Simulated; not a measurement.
FeBiO3:
```
FeBiO3
1.0
    2.78473     1.60777     4.46957
   -2.78473     1.60777     4.46957
    0.00000    -3.21553     4.46957
Bi Fe O
2 2 6
Direct
  0.27200   0.27200   0.27200
  0.72800   0.72800   0.72800
  0.00000   0.00000   0.00000
  0.50000   0.50000   0.50000
  0.82686   0.67083   0.27438
  0.27438   0.82686   0.67083
  0.67083   0.27438   0.82686
  0.17314   0.32917   0.72562
  0.72562   0.17314   0.32917
  0.32917   0.72562   0.17314
```
Starting moments (μB, in the order of the atoms Bi Bi Fe Fe O O O O O O): 0.0 0.0 3.7 -3.7 0.0 0.0 0.0 0.0 0.0 0.0.

Tensor components refer to the Cartesian frame of this cell.

Problem. Give the high-frequency dielectric tensor and the Born effective charge tensors of the independent atoms from DFPT, the unnamed program at the PBEsol level (PAW).

Solution. 
ε∞:
```
15.3  0.00  0.00
0.00  15.3  0.00
0.00  0.00  13.5
```
Z* of atom 1 (Bi), rows: field, columns: displacement, in e:
```
 5.34  -0.12   0.00
 0.12   5.34   0.00
 0.00   0.00   3.88
```
Z* of atom 3 (Fe), rows: field, columns: displacement, in e:
```
 6.04  -0.76   0.00
 0.76   6.04   0.00
 0.00   0.00   4.47
```
Z* of atom 4 (Fe), rows: field, columns: displacement, in e:
```
 4.42   0.84   0.00
-0.84   4.42   0.00
 0.00   0.00   6.38
```
Z* of atom 5 (O), rows: field, columns: displacement, in e:
```
-3.37  -0.22   0.10
-0.27  -3.68  -0.62
-0.16  -0.52  -3.10
```

Born charges measure polarisation by displacement and can exceed static charges by far.

Space group R-3. The start of the workflow was typed in or built on a structure type; neither database checked (COD, Materials Project) lists it. It is not the phase usual at ambient conditions (space group No. 161). The cell was relaxed with PBEsol under the symmetry of its start, as lowered by the spin order; its stability against distortions is not shown here. Magnetic state: antiferromagnetic, chosen from 5 collinear starts compared on coarse meshes (ties went to the first, and starts can fall back to one state), not a proven ground state. No Hubbard U is applied. Spin–orbit coupling is left out wherever it is not named.

Potentials: the earlier of the program's two PAW sets. The files were generated under PBE; for other functionals the program regenerates the frozen cores, and for LDA and PBEsol the local potential too.
